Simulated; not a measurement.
According to LDA in a plane-wave PAW code, CdIn2O4 in the spinel structure (Fd-3m) relaxes to a = 9.093 Å. In has 6 nearest neighbours from 2.17 Å (octahedral); O has 4 nearest neighbours from 2.17 Å (tetrahedral); Cd has 4 nearest neighbours from 2.17 Å (tetrahedral). Its formation energy from the elements is -1.55 eV/atom, with no fitted shifts.

The Kohn–Sham gap is 1.07 eV (indirect). The valence maximum lies at L and the conduction minimum at Γ. Electrons at the band edge weigh 0.17 mₑ (isotropic).

An equation-of-state fit gives a bulk modulus of 155 GPa.

The cell was relaxed with LDA under the symmetry of its start. The references are the lowest solids computed at this level, not always the standard phases (solids in place of the gases). Scalar-relativistic: spin–orbit coupling is off unless named, which matters more the heavier the elements.

Potentials: the later of the program's two PAW sets.
